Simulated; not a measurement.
ScAu3: what symmetry allows forces and stress to be

```
CELL_PARAMETERS angstrom
0.19887 3.21058 3.43206
3.21058 0.19887 3.43206
3.40945 3.40945 0.00000
ATOMIC_POSITIONS crystal
Sc 0.03043 0.96957 0.00000
Au 0.24215 0.27575 0.24105
Au 0.72425 0.75785 0.75895
Au 0.50317 0.49683 0.50000
```

Method: DFT PBEsol, scalar-relativistic, plane waves, PAW.

Cutoff 420 eV; k points 10×10×10 on the computed 4-atom cell (Γ-centred); Gaussian smearing, width 0.10 eV; no spin polarisation.

This distorted cell has space group Imm2, with 4 operations.

Task: Without a calculation: in which directions can each atom feel a force?

Result: A force must be left unchanged by every operation that keeps its atom in place, so it lies in the space that those operations leave fixed. Atoms that the group maps onto each other feel forces of one size.
| atom | site symmetry | operations at the site | equivalent to atom | allowed force (Cartesian) |
| --- | --- | --- | --- | --- |
| Sc1 | mm2 | 4 | 1 | along (0.71, -0.71, 0.00) |
| Au2 | m.. | 2 | 2 | in the plane normal to (0.71, 0.71, 0.00) |
| Au3 | m.. | 2 | 2 | in the plane normal to (0.71, 0.71, 0.00) |
| Au4 | mm2 | 4 | 4 | along (0.71, -0.71, 0.00) |

That leaves 4 independent force components of 12, tied by 1 condition that the forces sum to zero, so 3 remain. A relaxation in this cell that keeps the symmetry moves the atoms in these directions alone.

Task: And the stress tensor?

Result: It must be invariant under the point group, which leaves 3 independent components: yz, xz vanish; xx = yy.

Task: Do the computed values obey this?

Result: Yes. Forces (eV/Å):
```
Sc1  1.387 -1.387  0.000
Au2 -0.888  0.888 -0.567
Au3 -0.888  0.888  0.567
Au4  0.389 -0.389  0.000
```

Stress (GPa, compression positive, xx yy zz yz xz xy): 2.61 2.61 6.32 0.00 0.00 -9.25. The program imposes the same operations on density, forces and stress, so this confirms the analysis and is no independent test of the calculation.

Spin–orbit coupling is left out, which can shift energies with elements as heavy as these.

Time and hardware: the PBEsol single point behind this (4 atoms in its input) took 26 s on one thread (processor not recorded). Launch command: `dft run input.yaml --threads 1 --pin off --max-ram 1331MiB --backend cpu --events-out ev --progress --plain --runs-dir out`. The program was a development build.
